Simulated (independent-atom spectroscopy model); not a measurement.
Simulated for a thin foil from relativistic binary-encounter-Bethe cross sections with tabulated yields, Coster-Kronig feeding and branching; no absorption or detector response. Only a fixed set of main lines is modelled (Kα, Kβ; from Sc Lℓ, Lη, Lα, Lβ1-4,6,15, Lγ1-3; from Gd Mα and Mβ, which are rough), and Siegbahn partners within 80 eV are merged at their weighted mean. Lines under 0.5 % are left out. Conditions: 300 keV beam, spectrum up to 20 keV.

Problem. Every element of the compound shows at least one peak. Which elements are present, and in what ratio?

```tsv
energy (keV)	relative intensity
0.678	2.7
0.693	0.73
0.776	31.2
0.791	8.9
0.866	1.7
1.348	100.0
1.388	35.5
2.422	12.7
2.525	6.5
5.943	3.9
6.716	92.1
6.790	1.1
6.925	39.6
7.471	7.8
7.526	41.0
7.635	0.92
7.649	5.3
7.653	10.8
7.910	15.6
8.757	7.2
9.072	4.6
10.731	0.83
10.839	7.3
12.976	1.6
13.024	2.8
15.248	0.58
```

In this model the signal per atom, relative to the largest, is 0.624 for the peak at 6.925, 0.657 for the peak at 1.348, 1.00 for the peak at 2.422.

Solution. Ho₁₂Co₅Bi. Assignments: 0.678 Co Lℓ, 0.693 Co Lη, 0.776 Co Lα1,2, 0.791 Co Lβ1, 0.866 Co Lβ3,4, 1.348 Ho Mα1,2, 1.388 Ho Mβ, 2.422 Bi Mα1,2, 2.525 Bi Mβ, 5.943 Ho Lℓ, 6.716 Ho Lα1,2, 6.790 Ho Lη, 6.925 Co Kα1,2, 7.471 Ho Lβ4, 7.526 Ho Lβ1, 7.635 Ho Lβ6, 7.649 Co Kβ1,3, 7.653 Ho Lβ3, 7.910 Ho Lβ2,15, 8.757 Ho Lγ1, 9.072 Ho Lγ2,3, 10.731 Bi Lα2, 10.839 Bi Lα1, 12.976 Bi Lβ2,15, 13.024 Bi Lβ1, 15.248 Bi Lγ1. Intensity over signal per atom gives Co 39.6/0.624 ≈ 63, Ho 100.0/0.657 ≈ 150, Bi 12.7/1.00 ≈ 13, in the ratio 5 : 12 : 1.
